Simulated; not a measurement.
## Cs3CdBrF4 — coordination and Cs-133 quadrupole coupling

Cell: a Materials Project structure (computed, not necessarily an observed phase), relaxed with PBE at fixed cell and then changed (all 8 Br of one site replaced by F, ions relaxed).

Space group I4/mcm (No. 140); a = 9.6581, c = 15.9712 Å.

| site | Wyckoff | site symmetry | x | y | z |
| --- | --- | --- | --- | --- | --- |
| Cs1 | 8h | m.2m | 0.6454 | 0.1454 | 0.0000 |
| Cs5 | 4a | 422 | 0.0000 | 0.0000 | 0.7500 |
| Cd | 4b | -42m | 0.5000 | 0.0000 | 0.2500 |
| F | 16l | ..m | 0.1115 | 0.6115 | 0.1539 |
| Br | 4c | 4/m.. | 0.0000 | 0.0000 | 0.0000 |

One atom of each set is listed; the run and its k-mesh use a cell of 18 atoms with edges of 10.51, 10.51, 10.51 Å.

Computed with an electronic-structure code: DFT, PBE, plane waves and PAW, scalar-relativistic, 420 eV cutoff, Γ-centred 3×3×3 k-points, Fermi–Dirac smearing 0.02 eV.

Q(Cs-133) = -3.430 mb.

Question: Rank these Cs sites by |C_Q|, smallest first.
A. Cs1: 2 Br at 3.70 Å; also 4 F at 3.51 Å, 1 Cs at 3.97 Å
B. Cs5: 2 Br at 3.99 Å, angle 180°

Answer: B (0.326 MHz, η = 0.00), A (0.414 MHz, η = 0.67).

An axis of threefold or higher order runs through Cs5, so V_zz lies along it and η is zero. At Cs1 V_zz runs parallel to the line that joins its two neighbours (within 1°).

Without spin–orbit coupling (the program notes it for Cs) the gradients can shift by some per cent, and by up to a factor of two, as the program warns.

Timing: a run of the calculation behind this (18 atoms in its input) took 2.1 min on 2 threads of Arm Neoverse V1, with a peak memory of 1.5 GiB. Launch command: `dft run input.yaml --threads 2 --pin off --max-ram 5120MiB --backend cpu --events-out ev --progress --plain --runs-dir out`. The host was shared, so the time is rough. The program was a development build.
